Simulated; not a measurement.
Data:

AlN:
```cif
data_AlN
_chemical_formula_sum 'Al1 N1'
_space_group_name_H-M_alt 'P 1'
_space_group_IT_number 1
_cell_length_a 3.07040
_cell_length_b 3.07040
_cell_length_c 3.07040
_cell_angle_alpha 60.000
_cell_angle_beta 60.000
_cell_angle_gamma 60.000
loop_
_space_group_symop_operation_xyz
  'x, y, z'
loop_
_atom_site_label
_atom_site_type_symbol
_atom_site_fract_x
_atom_site_fract_y
_atom_site_fract_z
_atom_site_occupancy
Al1 Al 0.00000 0.00000 0.00000 1
N1 N 0.25000 0.25000 0.25000 1
```

This is the LDA-relaxed structure.

Q: All from LDA (plane waves, PAW), unless another level is named. Estimate the band gap.

A: 3.25 eV (indirect).

Q: What about the hole effective mass, band 1 of 3 at the edge?

A: 1.4 along [100], 4.4 along [111] (mₑ).

Q: What about the conduction-band minimum?

A: at X (3 equivalent valleys).

Q: Give the valence-band maximum.

A: at Γ.

Space group F-43m (zinc blende). Symmetry was held in the LDA relaxation.

Potentials: the earlier of the program's two PAW sets. The files were generated under PBE; for other functionals the program regenerates the frozen cores, and for LDA and PBEsol the local potential too.
